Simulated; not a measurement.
# ThNi2B2C

Method: PBE, scalar-relativistic; collinear spin; PAW, 420 eV, Γ-centred 12×12×12 mesh, 0.05 eV Gaussian smearing; PAW files: the program's generated set soft_2.

```yaml
crystal:
  lattice:
    - [-1.84897, 1.84897, 5.07656]
    - [1.84897, -1.84897, 5.07656]
    - [1.84897, 1.84897, -5.07656]
  atoms:
    - { symbol: B, position: [0.14862, 0.14862, 0.00000] }
    - { symbol: B, position: [0.85138, 0.85138, 0.00000] }
    - { symbol: C, position: [0.00000, 0.00000, 0.00000] }
    - { symbol: Ni, position: [0.75000, 0.25000, 0.50000] }
    - { symbol: Ni, position: [0.25000, 0.75000, 0.50000] }
    - { symbol: Th, position: [0.50000, 0.50000, 0.00000] }
```

The chain of runs began from a structure of the Materials Project database, expanded in volume; all values here are this work's own. Such entries can be computed or ordered models and not known phases.

Magnetic state: non-magnetic, site spin moments none.

The run above is the reference. The same cell was run again with other input settings; several of them aren't fit for production, so the rows show the settings' effect and aren't properties of the material.

| keys changed | outcome | ΔE (meV/atom) | P (GPa) | gap on the mesh (eV) | cell moment (μB) | largest force component (eV/Å) | SCF iterations | rough core-seconds | new warnings |
| --- | --- | --- | --- | --- | --- | --- | --- | --- | --- |
| none (reference) | converged | 0.0 | 0.0 | metal | 0.00 | 0.001 | – | – | – |
| scf.occupations.method: "gaussian" → "fermi_dirac"; scf.occupations.width: 0.05 → 0.2; hamiltonian.pseudopotentials: {"kind": "nc"} | converged | – | -21.5 | metal | 0.00 | 2.336 | 16 | 90 | cutoff below recommended |
| scf.mixing.algorithm: "msr1"; scf.mixing.beta: 0.05; scf.occupations.width: 0.05 → 0.01 | converged | 0.0 | 0.0 | metal | 0.00 | 0.005 | 14 | 60 | – |
| basis.ecutwfc: 420 → "25.7 Ry"; kpoints.mp_grid.grid: [12, 12, 12] → [15, 15, 15]; basis.xc_grid: 2 | converged | 16.0 | 0.2 | metal | 0.00 | 0.005 | 13 | 120 | cutoff below recommended |
| hamiltonian.hubbard: {"sites": [{"species": "Ni", "l": "d", "u_eff": 1.0}], "double_counting": "fll"} | converged | – | 0.1 | metal | 0.00 | 0.001 | 14 | 80 | filled band counts differ across k points |
| kpoints.mp_grid.grid: [12, 12, 12] → [4, 4, 4] | converged | 0.3 | 0.3 | metal | 0.00 | 0.092 | 14 | 6 | – |
| scf.eigensolver.kind: "davidson" | converged | 0.0 | 0.0 | metal | 0.00 | 0.001 | 15 | 90 | – |
| accuracy: "high" | converged | 0.0 | 0.0 | metal | 0.00 | 0.001 | 16 | 70 | – |

These changes also left energy (to 0.1 meV/atom), pressure, gap, moment and forces as in the reference: scf.eigensolver.kind: "davidson"; basis.precision: "f64"; scf.mixing.algorithm: "msr1"; scf.mixing.beta: 0.3.

ΔE is the energy with the smearing extrapolated to zero. It is left out where the change alters the Hamiltonian or the spin treatment. The varied runs start from atomic densities (corrected by the program's trained start where that serves), with the default search for lower states unless a row changes it.

**Question.** What happens with these changes: scf.eigensolver.kind: "davidson"; hamiltonian.xc: "pbe" → "revpbe"?

**Answer.** outcome converged, P (GPa) 2.7, gap on the mesh (eV) metal, cell moment (μB) 0.00, largest force component (eV/Å) 0.033, SCF iterations 15, rough core-seconds 120.

Changing scf.eigensolver.kind only steers the path to self-consistency, so the energy stays within 0.5 meV/atom.

Other pseudopotential files need their own cutoff; where it is too low, pressure and moments show the cutoff and not the files.

Of the reference: For elements this heavy, spin–orbit coupling would shift levels and gaps; it isn't included here.

Hardware used for the timed runs behind this: 4 threads of Arm Neoverse V2. The hosts were shared with other jobs. The program was a development build.
